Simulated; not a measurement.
Input file for the program:

Input:
```yaml
crystal:
  lattice:
    - [-2.1222000035, 2.1222000035, 4.8980341411]
    - [2.1222000035, -2.1222000035, 4.8980341411]
    - [2.1222000035, 2.1222000035, -4.8980341411]
  atoms:
    - { symbol: Y, position: [0.0, 0.0, 0.0] }
    - { symbol: Ge, position: [0.6312683117, 0.6312683117, 0.0] }
    - { symbol: Ge, position: [0.3687316883, 0.3687316883, 0.0] }
    - { symbol: Ru, position: [0.75, 0.25, 0.5] }
    - { symbol: Ru, position: [0.25, 0.75, 0.5] }
kpoints:
  mp_grid: { grid: [14, 14, 14] }
  band_path:
    path:
      - [[0.0, 0.0, 0.0], [0.0, 0.0, 0.5], [0.25, 0.25, 0.25], [0.0, 0.5, 0.0], [0.0, 0.0, 0.0], [0.5, 0.5, -0.5], [0.2969319949, 0.7030680051, -0.2969319949]]  # Γ-X-P-N-Γ-M-S
      - [[-0.2969319949, 0.2969319949, 0.2969319949], [0.0, 0.0, 0.0]]  # S_0-Γ
      - [[0.0, 0.0, 0.5], [-0.0938639897, 0.0938639897, 0.5]]  # X-R
      - [[0.5, 0.5, -0.0938639897], [0.5, 0.5, -0.5]]  # G-M
    npoints: 12
hamiltonian:
  xc: r2scan
  pseudopotentials: { paw: { folder: ./paw }, kind: paw }
scf:
  n_extra_bands: 10
  convergence: { dr2_threshold: 0.0000000001 }
  occupations: { method: gaussian, width: 0.05 }
checkpoint: { write: metal.run }
output:
  forces: true
  stress: true
  eigenvalues: true
  cutoff_correction: 700 eV
  dos:
    e_range: [-15.0, 12.0]
    de: 0.05
    nscf_kmesh: { grid: [21, 21, 21] }
    projected: { site_lists: { cell: [Ge, Ru, Y] } }
```

Output (shortened):

```
Pseudopotential: Y, paw, valence charge 11
Pseudopotential: Ge, paw, valence charge 14
Pseudopotential: Ru, paw, valence charge 16
Functional definition: r2SCAN
Crystal: 5 atoms, lattice volume = 88.238 Å³
Basis set: ecut = 500 eV, 2257 PW (Γ), exchange–correlation on 180×180×180 points (64 copies of the dense FFT grid, shifted against one another)
Bands: 46, of which v1, the nominal top of the filled ones, is band 36 counted from 1 (35 counted from 0)
Symmetry: 16 space group operations
Space group: I4/mmm (ITA 139), of the structure as read, at distance tolerance 4.5e-5 Å
k-points: 244 of 2744
SCF iter   1: F=—  HF=-24253.449193 eV  |F-HF|=—  |Δ(HF+E_count)|=         —  Δρ=1.25e-1  dr2=2.28e1  dr2_τ=7.59e-1  ethr=3.10e-3  ⟨swp⟩=6.0  Hψ=38910  notcnv=0  defer=37
preconditioner: auto → Kerker (q_TF=auto, 2.631 Å⁻¹)
SCF iter   2: F=—  HF=-24250.384091 eV  |F-HF|=—  |Δ(HF+E_count)|=    3.07e0  Δρ=3.11e-2  dr2=9.58e-1  dr2_τ=9.67e-1  ethr=3.10e-3  ⟨swp⟩=3.0  Hψ=25136  notcnv=0  defer=779
SCF iter   3: F=—  HF=-24250.533015 eV  |F-HF|=—  |Δ(HF+E_count)|=   1.49e-1  Δρ=1.79e-2  dr2=2.09e-1  dr2_τ=7.06e-3  ethr=1.35e-3  ⟨swp⟩=2.1  Hψ=14935  notcnv=0  defer=828
SCF iter   4: F=—  HF=-24250.611168 eV  |F-HF|=—  |Δ(HF+E_count)|=   7.82e-2  Δρ=3.68e-3  dr2=1.85e-2  dr2_τ=1.82e-3  ethr=2.94e-4  ⟨swp⟩=2.0  Hψ=15472  notcnv=0  defer=823
SCF iter   5: F=—  HF=-24250.613162 eV  |F-HF|=—  |Δ(HF+E_count)|=   1.99e-3  Δρ=1.82e-3  dr2=4.56e-3  dr2_τ=1.54e-4  ethr=2.61e-5  ⟨swp⟩=2.0  Hψ=18679  notcnv=0  defer=813
SCF iter   6: F=—  HF=-24250.614236 eV  |F-HF|=—  |Δ(HF+E_count)|=   1.07e-3  Δρ=7.10e-4  dr2=1.15e-3  dr2_τ=4.62e-5  ethr=6.43e-6  ⟨swp⟩=2.0  Hψ=16637  notcnv=0  defer=813
SCF iter   7: F=—  HF=-24250.614433 eV  |F-HF|=—  |Δ(HF+E_count)|=   1.96e-4  Δρ=3.08e-4  dr2=1.68e-4  dr2_τ=6.09e-6  ethr=1.62e-6  ⟨swp⟩=2.0  Hψ=13493  notcnv=0  defer=808
SCF iter   8: F=—  HF=-24250.614451 eV  |F-HF|=—  |Δ(HF+E_count)|=   1.79e-5  Δρ=6.56e-5  dr2=6.21e-6  dr2_τ=1.46e-7  ethr=2.36e-7  ⟨swp⟩=2.0  Hψ=13535  notcnv=0  defer=808
SCF iter  13: F=-24250.614549 eV  HF=-24250.614549 eV  |F-HF|=2.18e-11  |Δ(HF+E_count)|=  9.46e-11  Δρ=1.92e-7  dr2=2.49e-11  dr2_τ=1.90e-12  ethr=1.00e-12  ⟨swp⟩=9.3  Hψ=45988  notcnv=0
SCF 1 converged in 13 iterations: F = -24250.614549 eV  dr2 = 2.49e-11
NSCF: frozen V_eff on 112 k-points
NSCF: frozen V_eff on 726 k-points
WARN: pass on a band path, mesh or list of k-points …
SCF converged after 13 iterations
Free energy (F): -24250.614549 eV
Harris-Foulkes:  -24250.614549 eV  (|F-HF|=2.18e-11)
Internal energy: -24250.611772 eV  (E = F + TS)
E sigma→0 (E₀):  -24250.613160 eV
Entropy (-TS):   -0.002776 eV (-0.555 meV/atom)
Estimated correction to a cutoff of 700 eV: -0.006653 eV
Fermi energy:    15.191293 eV
--- Per-component energies (eV) ---
  E_band       = -559.955820
  E_kinetic    = 1428.388711
  E_local      = -8205.115460  (includes V_loc(G=0)·N_el)
  E_nonlocal   = 1295.731071
  E_hartree    = 3476.521102
  E_xc         = -635.665979
  E_vxc        = -850.931245  (∫ρ·V_xc dr)
  E_paw        = -13928.872453  (= ΣΔE_a)
  E_vpaw       = -1236.296503  (= ΣTr[D̂ρ^β])
  E_aug_tail   = 0.001257  (compensation charges beyond the density's cutoff)
  E_vtau       = 55.224022  (kinetic-family band-sum trace: ∫τ·v_τ [+ j·A + Jᵃ·Aᵃ] dr)
  E_ewald      = -7678.652644
  E_core_change = -2.947378  (= ΣΔE_core)
  E_smearing   = -0.002776  (= −TS)
  E_closure    =  0.000000  (closes the sum)
  Σ components = -24250.614549   (vs F -24250.614549, Δ=0.00e0)
  [band-id]    e_kinetic+e_local+e_nonlocal+2·e_hartree+e_vxc+e_vpaw+e_augmentation_tail+e_vtau = -559.955942   (vs E_band -559.955820, Δ=-1.22e-4)
--- Forces (eV/Å), atoms counted from 1 ---
  atom   1  Y      0.00000000     0.00000000     0.00000000
  atom   2  Ge     0.00000000     0.00000000     0.00033610
  atom   3  Ge     0.00000000     0.00000000    -0.00033610
  atom   4  Ru     0.00000000     0.00000000     0.00000000
  atom   5  Ru     0.00000000     0.00000000     0.00000000
  max |Σ_I F_I| component: 8.67e-18 eV/Å
--- Stress (GPa, compression-positive) ---
       -0.013387       0.000000       0.000000
        0.000000      -0.013387       0.000000
        0.000000       0.000000       0.006416
  P = ⅓ Tr σ = -0.0068 GPa (-0.068 kbar)
--- Band table (eV; the first three rows and the last of 244) ---
  k-point 0: bands = ["-58.9556", "-58.9218", "-29.1887", "-28.3711", "-28.3711", "-28.1770", "-28.1770", "-28.1549", "-28.1084", "-9.5982", "-9.5351", "-9.5351", "-9.4691", "-9.4680", "-9.4625", "-9.4625", "-9.4564", "-9.4358", "-9.4300", "-8.5288", …
  k-point 1: bands = ["-58.9547", "-58.9226", "-29.1886", "-28.3725", "-28.3606", "-28.1880", "-28.1760", "-28.1536", "-28.1095", "-9.5983", "-9.5357", "-9.5351", "-9.4691", "-9.4683", "-9.4631", "-9.4625", "-9.4571", "-9.4361", "-9.4296", "-8.5318", …
  k-point 2: bands = ["-58.9523", "-58.9249", "-29.1883", "-28.3764", "-28.3313", "-28.2188", "-28.1733", "-28.1500", "-28.1124", "-9.5987", "-9.5376", "-9.5356", "-9.4694", "-9.4691", "-9.4648", "-9.4625", "-9.4587", "-9.4373", "-9.4284", "-8.5401", …
  k-point 243: bands = ["-58.9555", "-58.9218", "-29.1954", "-28.3711", "-28.3711", "-28.1770", "-28.1770", "-28.1473", "-28.1080", "-9.5977", "-9.5347", "-9.5347", "-9.4773", "-9.4628", "-9.4628", "-9.4601", "-9.4474", "-9.4448", "-9.4261", "-8.5269", …
```

Cost: around 9 core-minutes (rough) on shared cores.

The first step of the workflow began from a Materials Project structure, measured or hypothetical; the Crystallography Open Database files this formula in space group No. 139, but the cells were not matched. Whether it is the stable phase at ambient conditions was not checked. Symmetry was held in the r²SCAN relaxation; whether a distortion lowers the energy is not shown. No spin polarisation was allowed. Spin–orbit coupling is left out wherever it is not named.

Potentials: the earlier of the program's two PAW sets. The files were generated under PBE; for other functionals the program regenerates the frozen cores, and for LDA and PBEsol the local potential too.

The program is a plane-wave DFT code.
